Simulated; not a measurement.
A starting guess for Si$_{2}$Mo:

```
CELL_PARAMETERS angstrom
      0.00000     4.05787     4.19698
      2.35606     0.00000     4.19698
      2.35606     4.05787     0.00000
ATOMIC_POSITIONS crystal
  Si 0.66350 0.33650 0.66350
  Si 0.33650 0.66350 0.33650
  Si 0.58650 0.91350 0.58650
  Si 0.91350 0.58650 0.91350
  Mo 0.00000 0.00000 0.00000
  Mo 0.25000 0.25000 0.25000
```

Task: What pressure and largest force component does PBEsol (plane waves, PAW) find here?

Result: -0.6 GPa and 0.02 eV/Å.

Task: Cell and atoms are relaxed under the start's symmetry. What changes?

Result: The volume shrinks by 1.1 % and the energy changes by -23 meV/atom; space group Fddd. Structure at the end of this first relaxation, on a coarse k-mesh:
```
CELL_PARAMETERS angstrom
      0.00000     3.97861     4.36276
      2.28598     0.00000     4.36276
      2.28598     3.97861     0.00000
ATOMIC_POSITIONS crystal
  Si 0.66423 0.33577 0.66423
  Si 0.33577 0.66423 0.33577
  Si 0.58577 0.91423 0.58577
  Si 0.91423 0.58577 0.91423
  Mo 0.00000 0.00000 0.00000
  Mo 0.25000 0.25000 0.25000
```

The start of the workflow was typed in or built on a structure type; neither database checked (COD, Materials Project) lists it. It is not the phase usual at ambient conditions (space group No. 139). The PBEsol relaxation kept the symmetry of its start; its stability against distortions is not shown here. No spin polarisation was allowed.

Potentials: the earlier of the program's two PAW sets. The files were generated under PBE; for other functionals the program regenerates the frozen cores, and for LDA and PBEsol the local potential too.
